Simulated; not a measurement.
Relaxed-ion elastic tensor of EuS (rock salt, Fm-3m) in GPa (Voigt order), PBEsol (plane waves, PAW); density 6.52 g/cm³, 23.45 Å³ per atom.

```
 165   8.8   8.8   0.0   0.0   0.0
 8.8   165   8.8   0.0   0.0   0.0
 8.8   8.8   165   0.0   0.0   0.0
 0.0   0.0   0.0  30.7   0.0   0.0
 0.0   0.0   0.0   0.0  30.7   0.0
 0.0   0.0   0.0   0.0   0.0  30.7
```

### Question
Is the crystal mechanically stable?

### Answer
Yes: the smallest eigenvalue of C is 30.7 GPa.

### Question
Work out the Voigt, Reuss and Hill averages.

### Answer
K_V = 60.8, K_R = 60.8, K_H = 60.8; G_V = 49.6, G_R = 40.5, G_H = 45.0 GPa.

### Question
Give Young's modulus, Poisson's ratio, Pugh's ratio and the universal anisotropy index.

### Answer
E = 9KG/(3K + G) = 108 GPa; ν = 0.20; K/G = 1.35 (brittle by the Pugh limit of 1.75); A_U = 5G_V/G_R + K_V/K_R − 6 = 1.12.

### Question
Estimate the sound speeds and the Debye temperature.

### Answer
v_l = √((K + 4G/3)/ρ) = 4310 m/s, v_t = √(G/ρ) = 2630 m/s, mean 2900 m/s; Θ = (h/k)(3n/4πV)^(1/3) v_m = 302 K.

The cell was relaxed with PBEsol under the symmetry of its start. Spin order of the final state: ferromagnetic, chosen from 3 collinear starts compared on coarse meshes (ties went to the first, and starts can fall back to one state), not a proven ground state. The 4f shell is in the valence, and the state reached may lie above the lowest one. No Hubbard U is applied. As this level gives no gap, shear constants depend on the k-mesh and smearing (Fermi–Dirac, 0.1 eV here). Spin–orbit coupling is left out wherever it is not named.

Potentials: the later of the program's two PAW sets.
